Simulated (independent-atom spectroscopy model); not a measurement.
Calculated for a thin film: kinematic factor at the mean atomic weight, Rutherford cross section in the laboratory frame with L'Ecuyer screening, area = atoms × cross section. Energy loss, isotope splitting and nuclear resonances are left out, resolution is ideal, and atoms about as light as the ion give no peak. Conditions: 0.1 MeV ¹H ions, scattering angle 160°.

**Question.** Which composition gives this spectrum?

```csv
energy (keV),relative intensity
56.7,0.76
78.3,11.1
93.6,30.8
96.8,100.0
```

In this model the signal per atom, relative to the largest, is 0.00380 for the peak at 56.7, 0.0277 for the peak at 78.3, 0.308 for the peak at 93.6, 1.00 for the peak at 96.8.

A. LiCoSnO₄
B. Li₂CoSnO₄
C. Li₅Co₃Sn₂O₁₀
D. Li₄Co₃Sn₅O₁₆

**Answer.** B. Assignments: 56.7 Li, 78.3 O, 93.6 Co, 96.8 Sn. Intensity over signal per atom gives Li 0.76/0.00380 ≈ 200, O 11.1/0.0277 ≈ 400, Co 30.8/0.308 ≈ 100, Sn 100.0/1.00 ≈ 100, in the ratio 2 : 4 : 1 : 1.
